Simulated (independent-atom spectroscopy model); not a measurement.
**SmMgAu: ion backscattering**

Material: SmMgAu, density 8.779 g/cm³ (from a DFT-relaxed cell). Calculated for a thin film: kinematic factor at the mean atomic weight, Rutherford cross section in the laboratory frame with L'Ecuyer screening, area = atoms × cross section. Energy loss, isotope splitting and nuclear resonances are left out, resolution is ideal, and atoms about as light as the ion give no peak.

Input settings:

```yaml
task: "rbs"
elements: ["Sm", "Mg", "Au"]
counts: [1, 1, 1]
density: 8.779   # g/cm^3
ion: "He"
ion_energy: 1.0   # MeV
scattering_angle: 150   # deg
```

Conditions: 1 MeV ⁴He ions, scattering angle 150°.

```csv
energy (keV),assignment,relative intensity,kinematic factor,cross section (b/sr)
538,Mg,2.3,0.5376,0.815
905,Sm,62.1,0.9054,22.3
927,Au,100.0,0.9270,35.9
```

Task: How do the shares of the listed intensity compare with the atomic fractions?

Result: Au: 60.8 % of the intensity, 33.3 % of the atoms; Sm: 37.8 % of the intensity, 33.3 % of the atoms; Mg: 1.4 % of the intensity, 33.3 % of the atoms. The Rutherford cross section grows roughly as Z².
